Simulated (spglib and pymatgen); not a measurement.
Simulated powder pattern, Cu Kα, λ = 1.54184 Å (kinematic, ideal powder, no thermal factors, no anomalous dispersion; the 14 strongest lines at most, above 1 %, up to 2θ = 90°):

```json
[
 {"2θ (°)": "32.75", "I/Imax (%)": "15"},
 {"2θ (°)": "35.73", "I/Imax (%)": "100"},
 {"2θ (°)": "38.83", "I/Imax (%)": "38"},
 {"2θ (°)": "40.04", "I/Imax (%)": "19"},
 {"2θ (°)": "40.76", "I/Imax (%)": "27"},
 {"2θ (°)": "41.24", "I/Imax (%)": "19"},
 {"2θ (°)": "45.28", "I/Imax (%)": "10"},
 {"2θ (°)": "46.32", "I/Imax (%)": "23"},
 {"2θ (°)": "49.16", "I/Imax (%)": "16"},
 {"2θ (°)": "56.23", "I/Imax (%)": "10"},
 {"2θ (°)": "60.40", "I/Imax (%)": "18"},
 {"2θ (°)": "66.05", "I/Imax (%)": "12"},
 {"2θ (°)": "71.60", "I/Imax (%)": "19"},
 {"2θ (°)": "72.07", "I/Imax (%)": "18"}
]
```

Question: To which candidate does the pattern belong?
A. MgSe, F-43m (No. 216), a = b = c = 5.9379 Å, α = β = γ = 90.00°
B. MgB4, Pnma (No. 62), a = 5.4695 Å, b = 4.3781 Å, c = 7.4130 Å, α = β = γ = 90.00°
C. BAs, F-43m (No. 216), a = b = c = 4.8193 Å, α = β = γ = 90.00°
D. BN, P6₃mc (No. 186), a = b = 2.5539 Å, c = 4.2268 Å, α = β = 90.00°, γ = 120.00°

Answer: B, MgB4, Pnma (No. 62), a = 5.4695 Å, b = 4.3781 Å, c = 7.4130 Å, α = β = γ = 90.00°

Other candidates: MgSe, DFT-relaxed, Materials Project mp-13031; BN, DFT-relaxed, Materials Project mp-2653; BAs, DFT-relaxed, Materials Project mp-10044.

Coordinates from mp-365 of the Materials Project (computed, not measured). By spglib and pymatgen, symprec 0.01 Å.
